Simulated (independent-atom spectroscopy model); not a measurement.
## Ion backscattering of Ho₂CuGe₄O₁₂

Material: Ho₂CuGe₄O₁₂, density 5.637 g/cm³ (from a DFT-relaxed cell). Calculated for a thin film: kinematic factor at the mean atomic weight, Rutherford cross section in the laboratory frame with L'Ecuyer screening, area = atoms × cross section. Energy loss, isotope splitting and nuclear resonances are left out, resolution is ideal, and atoms about as light as the ion give no peak.

Conditions: 2.3 MeV ⁴He ions, scattering angle 150°.

```
energy (keV)  assignment  relative intensity  kinematic factor  cross section (b/sr)
         885           O                 7.7            0.3848                0.0643
        1818          Cu                 9.4            0.7903                 0.936
        1872          Ge                45.8            0.8139                  1.14
        2101          Ho               100.0            0.9134                  4.99
```
